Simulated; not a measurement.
## Computed properties of TaN

TaN:
```
TaN
1.0
    4.22976     0.00000     0.00000
    0.00000     4.22976     0.00000
    0.00000     0.00000     4.22976
Ta N
3 3
Direct
  0.00000   0.50000   0.50000
  0.50000   0.50000   0.00000
  0.50000   0.00000   0.50000
  0.50000   0.00000   0.00000
  0.00000   0.50000   0.00000
  0.00000   0.00000   0.50000
```

Space group Pm-3m (No. 221); conventional cell a = b = c = 4.2298 Å, α = β = γ = 90.00°.

Method: the unnamed program at the r²SCAN level (PAW). Structure relaxed to zero pressure with the same functional. Other levels are named where they apply.

Cell and energy:

| Item | Result |
|---|---|
| Volume per atom | 12.61 Å³ |
| Density | 12.83 g/cm³ |
| Formation energy from the elements (no fitted shifts) | -0.83 eV/atom |

Electronic structure:

| Property | Value |
|---|---|
| Electronic character | metallic (no gap) |
| Density of states at the Fermi level | 0.81 states/eV per atom (mean over ±0.08 eV) |
| Gap with spin–orbit coupling | none (metallic) |

Mechanics:

| Quantity | Result |
|---|---|
| Bulk modulus (Birch–Murnaghan fit) | 293 GPa |
| Pressure derivative B′ | 4.0 |
| Elastic constants (relaxed ions, GPa) | C11 = 420, C12 = 231, C44 = 48.8 |
| Mechanical stability | stable (all eigenvalues of C positive) |
| Hill bulk and shear moduli | 294 and 63.8 GPa |
| Young's modulus | 178 GPa |
| Poisson's ratio | 0.40 |
| Debye temperature from the elastic constants | 323 K |

Charges:

| Quantity | Result |
|---|---|
| Bader charges | Ta +1.61, N -1.61 e |

The start of the workflow was typed in or built on a structure type; neither database checked (COD, Materials Project) lists it. It is not the phase usual at ambient conditions (hexagonal ε-TaN). The cell was relaxed with r²SCAN under the symmetry of its start; whether a distortion lowers the energy is not shown. The run is not spin-polarised. As this level gives no gap, shear constants depend on the k-mesh and smearing (Fermi–Dirac, 0.1 eV here). The references are the lowest solids computed at this level, not always the standard phases (solids in place of the gases). Scalar-relativistic: spin–orbit coupling is off unless named, which matters more the heavier the elements.

Potentials: the earlier of the program's two PAW sets. The files were generated under PBE; for other functionals the program regenerates the frozen cores, and for LDA and PBEsol the local potential too.
